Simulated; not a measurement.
BeS (zinc blende, F-43m) at seven volumes, LDA in a plane-wave PAW code, scaled uniformly. One row is withheld.

```
V (Å³/atom)  P (GPa)  gap on the k-mesh (eV)
-----------  -------  ----------------------
12.549             ?                       ?
12.963          7.09                    2.68
13.377          3.28                    2.75
13.790         -0.01                    2.83
14.204         -2.86                    2.89
14.618         -5.34                    2.95
15.031         -7.48                    3.00
```

Q: Fit the shown pressures and predict the withheld one.

A: Third-order Birch–Murnaghan: P = (3/2)B₀(x^(7/2) − x^(5/2))[1 + (3/4)(B′ − 4)(x − 1)] with x = (V₀/V)^(2/3). Least squares on the six rows gives V₀ = 13.789 Å³/atom, B₀ = 102.1 GPa, B′ = 3.79. At V = 12.549, x = 1.0648 and P = 11.50 GPa. The run itself gave 11.49 GPa.

Q: Do the same for the gap.

A: A parabola in y = ln(V/V₀) gives E_g = 2.83 + (2.2)y + (-3)y² eV; at y = -0.0942 that is 2.59 eV. The run gave 2.59 eV.

Symmetry was held in the LDA relaxation.

Potentials: the earlier of the program's two PAW sets. The files were generated under PBE; for other functionals the program regenerates the frozen cores, and for LDA and PBEsol the local potential too.
